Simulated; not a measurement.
SiBCN:
```cif
data_CBNSi
_chemical_formula_sum 'B1 Si1 C1 N1'
_space_group_name_H-M_alt 'P3m1'
_space_group_IT_number 156
_space_group_name_Hall 'P 3 -2"'
_cell_length_a 2.86167
_cell_length_b 2.86167
_cell_length_c 4.63498
_cell_angle_alpha 90.000
_cell_angle_beta 90.000
_cell_angle_gamma 120.000
loop_
_atom_site_label
_atom_site_type_symbol
_atom_site_symmetry_multiplicity
_atom_site_Wyckoff_symbol
_atom_site_fract_x
_atom_site_fract_y
_atom_site_fract_z
_atom_site_occupancy
B1 B 1 b 0.33333 0.66667 0.49141 1
Si1 Si 1 c 0.66667 0.33333 0.00172 1
C1 C 1 b 0.33333 0.66667 0.14590 1
N1 N 1 c 0.66667 0.33333 0.61096 1
```

Relaxed at zero pressure with the unnamed program at the PBEsol level (PAW).

Problem. The volume is raised by 6 % and shape and atoms relax at that volume. What pressure results, and how do the axes share the change?

Solution. -13.8 GPa; a 2.1 %, b 2.1 %, c 1.7 %; the energy rises by 22 meV/atom.

Problem. Give the new structure.

Solution. 
Space group P3m1 (No. 156); a = 2.9219 Å, b = 2.9219 Å, c = 4.7126 Å, α = 90.00°, β = 90.00°, γ = 120.00°

```
atom  site  symmetry       x       y       z
----  ----  --------  ------  ------  ------
B       1b       3m.  0.3333  0.6667  0.4901
Si      1c       3m.  0.6667  0.3333  0.0028
C       1b       3m.  0.3333  0.6667  0.1449
N       1c       3m.  0.6667  0.3333  0.6122
```

The phase is kept; no other phase was compared at this pressure.

The start of the workflow was typed in or built on a structure type; neither database checked (COD, Materials Project) lists it. Its standing as an ambient phase is unchecked. The PBEsol relaxation kept the symmetry of its start; phonons on a q-mesh show no instability. The volume moved by -19 % from the start of the relaxation.

Potentials: the earlier of the program's two PAW sets. The files were generated under PBE; for other functionals the program regenerates the frozen cores, and for LDA and PBEsol the local potential too.
